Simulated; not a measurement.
YbSi$_{2}$Rh$_{2}$:
```xyz
5
Lattice="-1.9908 1.9908 4.9110 1.9908 -1.9908 4.9110 1.9908 1.9908 -4.9110" Properties=species:S:1:pos:R:3 pbc="T T T"
Yb     0.0000     0.0000     0.0000
Si     0.0000     0.0000     6.1192
Si     0.0000     0.0000     3.7027
Rh     1.9908     0.0000     2.4555
Rh     0.0000     1.9908     2.4555
```

Relaxed with LDA. Special points in fractions of this cell's reciprocal vectors: Γ (0.000, 0.000, 0.000); X (0.000, 0.000, 0.500); P (0.250, 0.250, 0.250); N (0.000, 0.500, 0.000); M (0.500, 0.500, -0.500); S (0.291, 0.709, -0.291); S0 (-0.291, 0.291, 0.291); R (-0.082, 0.082, 0.500); G (0.500, 0.500, -0.082).

Question: List the band energies nearest the Fermi level at these points for LDA (plane waves, PAW).

Answer: In eV from the Fermi level; about four levels below and three above (degenerate sets whole), none deeper than 8.9 eV; points with the same levels are listed once.

```
k                                      below                above
-  -----------------------------------------  -------------------
Γ                    -0.28 -0.27 -0.27 -0.26  0.12 0.20 2.69 2.69
X              -0.34 -0.34 -0.33 -0.30 -0.28       0.70 1.06 3.81
P  -0.35 -0.35 -0.34 -0.34 -0.34 -0.30 -0.28       0.93 0.93 3.56
N                    -0.32 -0.30 -0.27 -0.22       0.39 2.49 2.71
M                    -0.35 -0.35 -0.33 -0.27       0.12 0.12 0.12
S              -0.34 -0.33 -0.33 -0.30 -0.29       0.49 0.67 1.21
R              -0.34 -0.34 -0.31 -0.29 -0.14       0.71 1.27 3.88
```

Space group I4/mmm. The first step of the workflow began from a Materials Project structure, measured or hypothetical; the Crystallography Open Database copy checked does not list it. Whether it is the stable phase at ambient conditions was not checked. Symmetry was held in the LDA relaxation; its stability against distortions is not shown here. The run is not spin-polarised. The 4f shell is in the valence. No Hubbard U is applied. Scalar-relativistic: spin–orbit coupling is off unless named, which matters more the heavier the elements.

Potentials: the later of the program's two PAW sets.
